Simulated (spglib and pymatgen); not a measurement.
# LaWN3 in R3c

Space group R3c, hexagonal axes (No. 161); a = b = 5.6867 Å, c = 13.9250 Å, α = β = 90.00°, γ = 120.00°

```csv
atom,site,symmetry,x,y,z
La,6a,3.,0.0000,0.0000,0.0358
W,6a,3.,0.0000,0.0000,0.2839
N,18b,1,0.0009,0.5515,0.0540
```

All La atoms are moved by 0.15 Å along [100], the rest is kept.

Q: What space group results, and how do the sites split?

A: Triclinic, point group 1 (order 1, from 6), Pearson symbol aP10. (No energy is implied.) Sites in one of the equivalent settings:

Space group P1 (No. 1); a = 5.685 Å, b = 5.685 Å, c = 5.685 Å, α = 60.01°, β = 60.01°, γ = 60.01°

```json
[
 {"atom": "La", "site": "1a", "symmetry": "1", "x": "0.4906", "y": "0.4379", "z": "0.4642"},
 {"atom": "La", "site": "1a", "symmetry": "1", "x": "0.9906", "y": "0.9379", "z": "0.9642"},
 {"atom": "W", "site": "1a", "symmetry": "1", "x": "0.2161", "y": "0.2161", "z": "0.2161"},
 {"atom": "W", "site": "1a", "symmetry": "1", "x": "0.7161", "y": "0.7161", "z": "0.7161"},
 {"atom": "N", "site": "1a", "symmetry": "1", "x": "0.8954", "y": "0.9975", "z": "0.4450"},
 {"atom": "N", "site": "1a", "symmetry": "1", "x": "0.9975", "y": "0.4450", "z": "0.8954"},
 {"atom": "N", "site": "1a", "symmetry": "1", "x": "0.4450", "y": "0.8954", "z": "0.9975"},
 {"atom": "N", "site": "1a", "symmetry": "1", "x": "0.3954", "y": "0.9450", "z": "0.4975"},
 {"atom": "N", "site": "1a", "symmetry": "1", "x": "0.4975", "y": "0.3954", "z": "0.9450"},
 {"atom": "N", "site": "1a", "symmetry": "1", "x": "0.9450", "y": "0.4975", "z": "0.3954"}
]
```

The structure is the DFT-relaxed one (GGA, GGA+U or r2SCAN) of Materials Project entry mp-989524. By spglib and pymatgen, symprec 0.01 Å.
